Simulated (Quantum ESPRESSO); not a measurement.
```yaml
crystal:
  lattice:
    - [0.00000, 3.92100, 3.92100]
    - [3.92100, 0.00000, 3.92100]
    - [3.92100, 3.92100, 0.00000]
  atoms:
    - { symbol: K, position: [0.25000, 0.25000, 0.25000] }
    - { symbol: K, position: [0.75000, 0.75000, 0.75000] }
    - { symbol: Li, position: [0.50000, 0.50000, 0.50000] }
    - { symbol: Al, position: [0.00000, 0.00000, 0.00000] }
    - { symbol: F, position: [0.76597, 0.23403, 0.23403] }
    - { symbol: F, position: [0.23403, 0.76597, 0.23403] }
    - { symbol: F, position: [0.23403, 0.76597, 0.76597] }
    - { symbol: F, position: [0.76597, 0.23403, 0.76597] }
    - { symbol: F, position: [0.23403, 0.23403, 0.76597] }
    - { symbol: F, position: [0.76597, 0.76597, 0.23403] }
```
The cell was made here from an entry of the Crystallography Open Database (unchecked): atoms relaxed with PBE in the measured cell (PBE without dispersion, pw.x of a modified build of Quantum ESPRESSO, symmetry kept).  Stability against distortions was not tested.

A lattice sum over point charges, one formal value an element (K +1, Li +1, Al +3, F -1), with no Sternheimer factor, costs far less than a self-consistent run. Taken along the main axis of each site's self-consistent tensor, it gives:

```tsv
site	V along that axis, point charges (a.u.)
F (atoms 5, 6, 7, 8, 9, 10)	0.124
```

### Question
How do the values of PBE PAW (JTH datasets; density from pw.x of Quantum ESPRESSO, gradients reconstructed from it by a script) compare?

### Answer
```
site  Vzz, PAW (a.u.)  PAW over point charges
----  ---------------  ----------------------
F               0.748                     6.0
```
  Cores are frozen. Against all-electron runs on small test molecules, this scheme's |Vzz| missed by −6 to +4 % (−29 % in KF) on F.
